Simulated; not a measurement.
YN:
```
YN
1.0
    0.00000     2.44098     2.44098
    2.44098     0.00000     2.44098
    2.44098     2.44098     0.00000
Y N
1 1
Direct
  0.00000   0.00000   0.00000
  0.50000   0.50000   0.50000
```

Relaxed with HSE06. Special points in fractions of this cell's reciprocal vectors: Γ (0.000, 0.000, 0.000); X (0.500, 0.000, 0.500); U (0.625, 0.250, 0.625); K (0.375, 0.375, 0.750); L (0.500, 0.500, 0.500); W (0.500, 0.250, 0.750).

### Question
List the band energies nearest the valence-band maximum at these points for DFT-HSE06 with PAW potentials.

### Answer
In eV from the valence-band maximum; about four levels below and three above (degenerate sets whole), none deeper than 8.9 eV; points with the same levels are listed once.

| k | below | above |
|---|---|---|
| Γ | 0.00 0.00 0.00 | 4.32 4.32 4.32 |
| X | -1.77 -0.46 -0.46 | 1.08 8.23 8.71 |
| U | -2.39 -1.83 -1.45 | 3.51 7.72 8.56 |
| L | -4.49 -2.48 -2.48 | 7.18 7.81 7.89 7.89 |
| W | -2.38 -1.73 -1.73 | 5.22 5.22 8.78 |

Space group Fm-3m (rock salt). The HSE06 relaxation kept the symmetry of its start. The run is not spin-polarised. The hybrid was solved on a coarse mesh, the path and, where they were found, the r²SCAN edge points; its band edges are the extreme levels among these. Spin–orbit coupling is left out wherever it is not named.

Potentials: the later of the program's two PAW sets.
